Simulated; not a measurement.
Input file for the program:

Input:
```yaml
crystal:
  lattice:
    - [4.2950534814, 0.0, 0.0]
    - [-2.1475267407, 3.7196254255, 0.0]
    - [0.0, 0.0, 7.0475967822]
  atoms:
    - { symbol: La, position: [0.0, 0.0, 0.0] }
    - { symbol: Al, position: [0.6666666667, 0.3333333333, 0.3642330076] }
    - { symbol: Al, position: [0.3333333333, 0.6666666667, 0.6357669924] }
    - { symbol: Ge, position: [0.6666666667, 0.3333333333, 0.7272753971] }
    - { symbol: Ge, position: [0.3333333333, 0.6666666667, 0.2727246029] }
kpoints:
  mp_grid: { grid: [11, 11, 6] }
  band_path:
    path:
      - [[0.0, 0.0, 0.0], [0.5, 0.0, 0.0], [0.3333333333, 0.3333333333, 0.0], [0.0, 0.0, 0.0], [0.0, 0.0, 0.5], [0.5, 0.0, 0.5], [0.3333333333, 0.3333333333, 0.5], [0.0, 0.0, 0.5]]  # Γ-M-K-Γ-A-L-H-A
      - [[0.5, 0.0, 0.5], [0.5, 0.0, 0.0]]  # L-M
      - [[0.3333333333, 0.3333333333, 0.5], [0.3333333333, 0.3333333333, 0.0]]  # H-K
    npoints: 12
hamiltonian:
  xc: r2scan
  pseudopotentials: { kind: paw }
scf:
  n_extra_bands: 10
  convergence: { dr2_threshold: 0.0000000001 }
  occupations: { method: gaussian, width: 0.05 }
checkpoint: { write: metal.run }
output:
  forces: true
  stress: true
  eigenvalues: true
  cutoff_correction: 700 eV
  dos:
    e_range: [-15.0, 12.0]
    de: 0.05
    nscf_kmesh: { grid: [17, 17, 9] }
    projected: { site_lists: { cell: [Al, Ge, La] } }
```

Output (shortened):

```
La: projections on atomic orbitals take those of the free atom [Kr 4d10] 4f0 5s2 5p6 5d1 6s2, of charge +0.00 (hamiltonian.pseudopotentials.projection_atoms) …
Pseudopotential: La, paw, valence charge 11
Pseudopotential: Al, paw, valence charge 3
Pseudopotential: Ge, paw, valence charge 14
Functional definition: r2SCAN
Crystal: 5 atoms, lattice volume = 112.592 Å³
Basis set: ecut = 500 eV, 2863 PW (Γ), exchange–correlation on 128×128×216 points (64 copies of the dense FFT grid, shifted against one another)
Bands: 33, of which v1, the nominal top of the filled ones, is band 23 counted from 1 (22 counted from 0)
Symmetry: 12 space group operations
Space group: P-3m1 (ITA 164), of the structure as read, at distance tolerance 4.8e-5 Å
k-points: 84 of 726
SCF iter   1: F=—  HF=-15954.000246 eV  |F-HF|=—  |Δ(HF+E_count)|=         —  Δρ=6.92e-3  dr2=8.79e-2  dr2_τ=1.74e-2  ethr=1.77e-3  ⟨swp⟩=6.2  Hψ=11983  notcnv=0  defer=1
preconditioner: auto → Kerker (q_TF=auto, 2.342 Å⁻¹)
SCF iter   2: F=—  HF=-15954.069236 eV  |F-HF|=—  |Δ(HF+E_count)|=   6.90e-2  Δρ=3.58e-3  dr2=2.82e-2  dr2_τ=3.40e-4  ethr=1.95e-4  ⟨swp⟩=2.9  Hψ=6158  notcnv=0  defer=256
SCF iter   3: F=—  HF=-15954.063347 eV  |F-HF|=—  |Δ(HF+E_count)|=   5.89e-3  Δρ=1.63e-3  dr2=5.05e-3  dr2_τ=1.01e-4  ethr=6.26e-5  ⟨swp⟩=3.1  Hψ=5052  notcnv=0  defer=256
SCF iter   4: F=—  HF=-15954.062378 eV  |F-HF|=—  |Δ(HF+E_count)|=   9.70e-4  Δρ=4.86e-4  dr2=3.07e-4  dr2_τ=9.40e-6  ethr=1.12e-5  ⟨swp⟩=2.2  Hψ=4932  notcnv=0  defer=256
SCF iter   5: F=—  HF=-15954.062411 eV  |F-HF|=—  |Δ(HF+E_count)|=   3.31e-5  Δρ=1.70e-4  dr2=4.78e-5  dr2_τ=7.21e-7  ethr=6.82e-7  ⟨swp⟩=2.0  Hψ=5035  notcnv=0  defer=256
SCF iter   6: F=—  HF=-15954.062415 eV  |F-HF|=—  |Δ(HF+E_count)|=   3.98e-6  Δρ=4.39e-5  dr2=2.93e-6  dr2_τ=2.89e-8  ethr=1.06e-7  ⟨swp⟩=2.0  Hψ=4335  notcnv=0  defer=254
SCF iter   7: F=—  HF=-15954.062416 eV  |F-HF|=—  |Δ(HF+E_count)|=   1.23e-6  Δρ=1.32e-5  dr2=3.73e-7  dr2_τ=1.27e-9  ethr=6.50e-9  ⟨swp⟩=2.0  Hψ=4538  notcnv=0  defer=254
SCF iter   8: F=—  HF=-15954.062416 eV  |F-HF|=—  |Δ(HF+E_count)|=   5.12e-8  Δρ=2.84e-6  dr2=1.85e-8  dr2_τ=1.28e-10  ethr=8.29e-10  ⟨swp⟩=2.4  Hψ=4380  notcnv=0  defer=254
SCF iter  11: F=-15954.062416 eV  HF=-15954.062416 eV  |F-HF|=1.46e-11  |Δ(HF+E_count)|=    0.00e0  Δρ=7.19e-8  dr2=2.17e-11  dr2_τ=3.34e-13  ethr=1.00e-12  ⟨swp⟩=9.6  Hψ=11468  notcnv=0
SCF 1 converged in 11 iterations: F = -15954.062416 eV  dr2 = 2.17e-11
NSCF: frozen V_eff on 111 k-points
NSCF: frozen V_eff on 261 k-points
SCF converged after 11 iterations
Free energy (F): -15954.062416 eV
Harris-Foulkes:  -15954.062416 eV  (|F-HF|=1.46e-11)
Internal energy: -15954.060510 eV  (E = F + TS)
E sigma→0 (E₀):  -15954.061463 eV
Entropy (-TS):   -0.001906 eV (-0.381 meV/atom)
Estimated correction to a cutoff of 700 eV: -0.004991 eV
Fermi energy:    9.729683 eV
--- Per-component energies (eV) ---
  E_band       = -319.516983
  E_kinetic    = 461.314862
  E_local      = -5593.423053  (includes V_loc(G=0)·N_el)
  E_nonlocal   = 952.876935
  E_hartree    = 2460.928152
  E_xc         = -344.979734
  E_vxc        = -359.721390  (∫ρ·V_xc dr)
  E_paw        = -10451.692663  (= ΣΔE_a)
  E_vpaw       = -720.580189  (= ΣTr[D̂ρ^β])
  E_aug_tail   = 0.000035  (compensation charges beyond the density's cutoff)
  E_vtau       = 18.159592  (kinetic-family band-sum trace: ∫τ·v_τ [+ j·A + Jᵃ·Aᵃ] dr)
  E_ewald      = -3436.861809
  E_core_change = -2.223235  (= ΣΔE_core)
  E_smearing   = -0.001906  (= −TS)
  E_closure    =  0.000000  (closes the sum)
  Σ components = -15954.062416   (vs F -15954.062416, Δ=0.00e0)
  [band-id]    e_kinetic+e_local+e_nonlocal+2·e_hartree+e_vxc+e_vpaw+e_augmentation_tail+e_vtau = -319.516906   (vs E_band -319.516983, Δ=7.77e-5)
--- Forces (eV/Å), atoms counted from 1 ---
  atom   1  La     0.00000000     0.00000000     0.00000000
  atom   2  Al     0.00000000     0.00000000     0.00093181
  atom   3  Al     0.00000000     0.00000000    -0.00093181
  atom   4  Ge     0.00000000     0.00000000    -0.00441057
  atom   5  Ge     0.00000000     0.00000000     0.00441057
  max |Σ_I F_I| component: 3.70e-17 eV/Å
--- Stress (GPa, compression-positive) ---
       -0.006509       0.000000       0.000000
        0.000000      -0.006509       0.000000
        0.000000       0.000000      -0.004965
  P = ⅓ Tr σ = -0.0060 GPa (-0.060 kbar)
--- Band table (eV; the first three rows and the last of 84) ---
  k-point 0: bands = ["-24.5638", "-15.2474", "-15.2474", "-15.2468", "-15.2468", "-15.2274", "-15.2272", "-15.2152", "-15.2152", "-15.2135", "-15.2135", "-8.0678", "-7.7198", "-7.7198", "-2.1292", "0.2860", "4.2120", "7.2074", "7.2074", "8.8124", "8.9883", …
  k-point 1: bands = ["-24.5638", "-15.2482", "-15.2482", "-15.2460", "-15.2460", "-15.2275", "-15.2272", "-15.2150", "-15.2150", "-15.2136", "-15.2136", "-8.0708", "-7.7198", "-7.7198", "-2.0468", "0.0956", "4.5027", "7.2782", "7.2782", "8.5562", "8.7564", …
  k-point 2: bands = ["-24.5638", "-15.2489", "-15.2489", "-15.2454", "-15.2454", "-15.2276", "-15.2271", "-15.2148", "-15.2148", "-15.2138", "-15.2138", "-8.0769", "-7.7198", "-7.7198", "-1.8416", "-0.2959", "5.2017", "7.4839", "7.4839", "7.5923", "8.3063", …
  k-point 83: bands = ["-24.5311", "-15.2477", "-15.2458", "-15.2458", "-15.2409", "-15.2248", "-15.2247", "-15.2163", "-15.2152", "-15.2149", "-15.2119", "-8.0610", "-7.9729", "-7.9037", "-0.1344", "0.2460", "3.6909", "3.8506", "5.2720", "6.3252", "6.8464", …
```

Cost: around 3 core-minutes (rough) on shared cores.

The first step of the workflow began from a Materials Project structure, measured or hypothetical; the Crystallography Open Database files this formula in space group No. 164, but the cells were not matched. Its standing as an ambient phase is unchecked. The cell was relaxed with r²SCAN under the symmetry of its start; whether a distortion lowers the energy is not shown. Spin–orbit coupling is left out wherever it is not named.

Potentials: the later of the program's two PAW sets.

The program is a plane-wave DFT code.
